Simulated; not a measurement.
Input deck for the program, then the block of the output on the nuclei.

The cell is a Materials Project structure (computed, not necessarily an observed phase), taken as it stands.

```yaml
crystal:
  lattice:
    - [5.407741, 0.0, 0.0]
    - [0.0, 6.426129, 0.0]
    - [-0.515931, 0.0, 9.047669]
  atoms:
    - { symbol: Na, position: [0.235183, 0.514186, 0.776121] }
    - { symbol: Na, position: [0.764817, 0.014186, 0.223879] }
    - { symbol: V, position: [0.798197, 0.234085, 0.656224] }
    - { symbol: V, position: [0.201803, 0.734085, 0.343776] }
    - { symbol: Si, position: [0.724765, 0.740158, 0.561955] }
    - { symbol: Si, position: [0.275235, 0.240158, 0.438045] }
    - { symbol: C, position: [0.722359, 0.25654, 0.919886] }
    - { symbol: C, position: [0.277641, 0.75654, 0.080114] }
    - { symbol: O, position: [0.31018, 0.755489, 0.946863] }
    - { symbol: O, position: [0.943124, 0.250418, 0.859828] }
    - { symbol: O, position: [0.54666, 0.259529, 0.811161] }
    - { symbol: O, position: [0.786356, 0.953103, 0.658636] }
    - { symbol: O, position: [0.794851, 0.540125, 0.662333] }
    - { symbol: O, position: [0.105179, 0.254367, 0.583502] }
    - { symbol: O, position: [0.431001, 0.744149, 0.501902] }
    - { symbol: O, position: [0.568999, 0.244149, 0.498098] }
    - { symbol: O, position: [0.894821, 0.754367, 0.416498] }
    - { symbol: O, position: [0.205149, 0.040125, 0.337667] }
    - { symbol: O, position: [0.213644, 0.453103, 0.341364] }
    - { symbol: O, position: [0.45334, 0.759529, 0.188839] }
    - { symbol: O, position: [0.056876, 0.750418, 0.140172] }
    - { symbol: O, position: [0.68982, 0.255489, 0.053137] }
kpoints:
  mp_grid: { grid: [4, 3, 3] }
scf:
  occupations: { method: fermi_dirac, width: 0.02 }
hamiltonian:
  xc: r2scan
  pseudopotentials: { kind: paw }
output:
  forces: true
  stress: true
  populations: true
  efg:
    quadrupole_moments_barn: { Na: 0.104, V: -0.052, O: -0.02558 }
    contact_densities: true
```

```sh
dft run input.yaml --threads 1 --pin off --max-ram 2560MiB --backend cpu --events-out ev --progress --plain --runs-dir out
```

Of the output, the block on the nuclei alone is shown; the set-up, the SCF iterations, energies, forces and stress are cut. One atom of each set with nearly equal values is shown.

```
--- PAW observables at the nuclei: V_zz in 10²¹ V/m², potentials from the cell's mean, atoms counted from 1 ---
  atom   1  Na V_zz =    +1.395555   η = 0.8294   by run symmetry: allowed   C_q = +3.5094 MHz
            electrostatic potential = -976.690168 V   contact ρ = 5892.270788 e/Å³
  atom   3  V  V_zz =    +2.779230   η = 0.3239   by run symmetry: allowed   C_q = -3.4945 MHz
            electrostatic potential = -2680.068075 V   contact ρ = 65945.644485 e/Å³
  atom   5  Si V_zz =    -2.338585   η = 0.4056   by run symmetry: allowed
            electrostatic potential = -1352.272655 V   contact ρ = 12780.732447 e/Å³
  atom   7  C  V_zz =    +2.584814   η = 0.6805   by run symmetry: allowed
            electrostatic potential = -405.944726 V   contact ρ = 865.023554 e/Å³
  atom   9  O  V_zz =   -12.757951   η = 0.5114   by run symmetry: allowed   C_q = +7.8911 MHz
            electrostatic potential = -617.987258 V   contact ρ = 2152.447088 e/Å³
  atom  10  O  V_zz =    +9.375980   η = 0.3529   by run symmetry: allowed   C_q = -5.7992 MHz
            electrostatic potential = -617.067939 V   contact ρ = 2153.656816 e/Å³
  atom  11  O  V_zz =    +9.943978   η = 0.3560   by run symmetry: allowed   C_q = -6.1506 MHz
            electrostatic potential = -617.197346 V   contact ρ = 2153.214840 e/Å³
  atom  12  O  V_zz =    +5.725663   η = 0.2909   by run symmetry: allowed   C_q = -3.5414 MHz
            electrostatic potential = -617.125608 V   contact ρ = 2151.751110 e/Å³
  atom  13  O  V_zz =    +6.831908   η = 0.1872   by run symmetry: allowed   C_q = -4.2257 MHz
            electrostatic potential = -617.854961 V   contact ρ = 2150.961551 e/Å³
  atom  14  O  V_zz =    +7.093691   η = 0.4013   by run symmetry: allowed   C_q = -4.3876 MHz
            electrostatic potential = -617.033449 V   contact ρ = 2151.218471 e/Å³
  atom  15  O  V_zz =    -6.074175   η = 0.9588   by run symmetry: allowed   C_q = +3.7570 MHz
            electrostatic potential = -616.963446 V   contact ρ = 2151.462998 e/Å³
```

Hardware: 1 thread of AMD EPYC 9R45 (Zen 5) (x86_64; 90 cores open to the job, memory cap 2.5 GiB, no GPU), a shared host with a load of 0.5 a core. Wall time 45 s, CPU time 45 s, peak memory 1.3 GiB.

At this cell the r2SCAN pressure is -5 GPa, so with r2SCAN the cell would shrink if it were relaxed. The entry's cell may itself be off. The largest force is 1.3 eV/Å, so the atoms aren't at the calculated equilibrium and relaxing them would move these values.
